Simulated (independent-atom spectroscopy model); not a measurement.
## Data sheet for Sb₂Os from an independent-atom model

Density 11.305 g/cm³ (from a cell in the Crystallography Open Database); formula mass 434 g/mol; mass fractions Sb 56.1 %, Os 43.9 %.

**Ion backscattering.** Calculated for a thin film: kinematic factor at the mean atomic weight, Rutherford cross section in the laboratory frame with L'Ecuyer screening, area = atoms × cross section. Energy loss, isotope splitting and nuclear resonances are left out, resolution is ideal, and atoms about as light as the ion give no peak.

Conditions: 0.1 MeV ¹H ions, scattering angle 170°.

| energy (keV) | assignment | relative intensity | kinematic factor | cross section (b/sr) |
| --- | --- | --- | --- | --- |
| 96.8 | Sb | 97.0 | 0.9677 | 310 |
| 97.9 | Os | 100.0 | 0.9792 | 639 |

**Neutron scattering length density.** Computed from tabulated neutron scattering lengths and cross sections; absorption goes as the wavelength, and magnetic scattering is left out.

Wavelength 6 Å.

```
Scattering length density                                : 3.43 × 10⁻⁶ Å⁻²
Critical q                                               : 0.0131 Å⁻¹
Absorption coefficient                                   : 1.35 cm⁻¹
Incoherent coefficient                                   : 0.00471 cm⁻¹
N × coherent cross section (no crystal structure)        : 0.348 cm⁻¹
1/e length, absorption and incoherent                    : 7.37 mm
X-ray scattering length density at Cu Kα (rₑNΣf₁, Henke) : 76.7 × 10⁻⁶ Å⁻²
```
